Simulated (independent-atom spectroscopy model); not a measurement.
Simulated: angle-resolved photoelectron peak ratio of a uniform film on a substrate, with effective attenuation lengths from TPP-2M inelastic mean free paths (nominal band gaps) corrected for elastic scattering by the single-scattering albedo, Dirac-Hartree-Slater cross sections, magic-angle geometry in the dipole approximation. Angles are from the surface normal. Film IrO₂ (10.51 g/cm³) on Al₂O₃ (3.95 g/cm³), photon energy 1486.7 eV, peaks Ir 4d5/2 (film) and Al 2s (substrate).

Attenuation lengths: 1.39 nm for the film peak in the film, 1.56 nm for the substrate peak in the film and 2.81 nm in the substrate.

Question: The model is R = R∞·[1 − exp(−d/(L_f cos θ))]/exp(−d/(L_s cos θ)), with L_f and L_s the lengths of the film and substrate peaks in the film, and R∞ = 4.317 the ratio of the two bulk signals. How thick is the film?

```tsv
emission angle (°)	film/substrate ratio
0	14.1
10	14.5
20	15.8
30	18.5
40	23.8
45	28.4
50	35.5
55	47.4
```

Answer: d = 2.2 nm. At normal emission 1 − exp(−d/L_f) = 0.794 and exp(−d/L_s) = 0.244, which gives R ≈ 14.1.
